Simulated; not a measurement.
The relaxed structure here is a generated cell of TiC: the first start was made by placing the elements on the sites of a structure type, and the end was not matched to a known phase here, so it may be hypothetical. Known forms of TiC include space group No. 225.

One stationary structure of TiC. The numbers are results of PBE (plane waves to 420 eV, PAW, scalar-relativistic), not measurements.

```cif
data_C3Ti3
_chemical_formula_sum 'Ti3 C3'
_space_group_name_H-M_alt 'P 1'
_space_group_IT_number 1
_cell_length_a 5.32733
_cell_length_b 5.32733
_cell_length_c 2.97044
_cell_angle_alpha 90.000
_cell_angle_beta 90.000
_cell_angle_gamma 120.000
loop_
_space_group_symop_operation_xyz
  'x, y, z'
loop_
_atom_site_label
_atom_site_type_symbol
_atom_site_fract_x
_atom_site_fract_y
_atom_site_fract_z
_atom_site_occupancy
Ti1 Ti 0.50000 0.00000 0.00000 1
Ti2 Ti 0.50000 0.50000 0.00000 1
Ti3 Ti 0.00000 0.50000 0.00000 1
C1 C 0.00000 0.00000 0.00000 1
C2 C 0.33333 0.66667 0.50000 1
C3 C 0.66667 0.33333 0.50000 1
```

### Question
Find the space group and the Wyckoff positions (tolerance 0.01 Å).

### Answer
Space group P6/mmm (No. 191); a = 5.3273 Å, b = 5.3273 Å, c = 2.9704 Å, α = 90.00°, β = 90.00°, γ = 120.00°

```tsv
atom	site	symmetry	x	y	z
Ti	3f	mmm	0.0000	0.5000	0.0000
C	1a	6/mmm	0.0000	0.0000	0.0000
C	2d	-6m2	0.3333	0.6667	0.5000
```

### Question
Give the shortest distances between elements (the closest pairs, up to four, under 3.6 Å).

### Answer
C–Ti 2.14 Å; Ti–Ti 2.66 Å; C–C 2.97 Å.

```json
{
 "volume_per_atom": "12.17 Å³",
 "band_gap": "no gap (metallic)",
 "Density of states at the Fermi level": "about 0.99 states/eV/atom (0.05 eV Fermi–Dirac broadening, 10×10×16 k-mesh)"
}
```

No spin polarisation in the result.

The run could not lower the symmetry of its start; a shaken copy of this end point relaxes with PBE to Fm-3m (No. 225), 1.08 eV/atom lower.
